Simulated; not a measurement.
# BeCd2Te3: balancing the decomposition

These are results of an electronic-structure code, DFT PBE, scalar-relativistic, plane waves, PAW, not measurements. All cells share a 420 eV cutoff and Γ-centred k meshes spaced at most about 0.3 Å⁻¹ (about 0.25 or finer for metals, 2π included). No spin polarisation.

Energies over the elements count from the elements' standard structures at the same level, with no fitted energy shifts.

These are static total energies at zero pressure. Spin–orbit coupling, which can matter for Te, is left out. The reference form of Te is held partly by dispersion forces, which this level lacks.

A trial structure of BeCd2Te3 (reached from: Ge3Te2Se type (P-3m1); relaxed: space group P-3m1 (No. 164), a = 4.104 Å, c = 10.455 Å) has a formation energy of -0.100 eV/atom. At its composition the lowest mixture among the elements and 3 reference phases computed alike (others may be missing) consists of these:

```tsv
phase	source	ΔE_f (eV/atom)
BeTe (F-43m)	COD	-0.361
CdTe (F-43m)	COD	-0.464
```

Problem. Write the balanced decomposition and find its energy per atom, per formula unit and per mole of formula units.

Solution. Balancing Be, Cd and Te gives BeCd2Te3 → BeTe + 2 CdTe. The left side holds 6 atoms, and the products take 2/6 (BeTe) and 4/6 (CdTe) of them. The mixture therefore lies at 2/6 × (-0.361) + 4/6 × (-0.464) = -0.430 eV/atom. The reaction energy is -0.430 − (-0.100) = -0.330 eV/atom. Times 6 atoms that is -1.980 eV per BeCd2Te3, and times 96.485 it is -191 kJ per mole of BeCd2Te3. Decomposition is downhill, so the trial structure is unstable against this mixture.
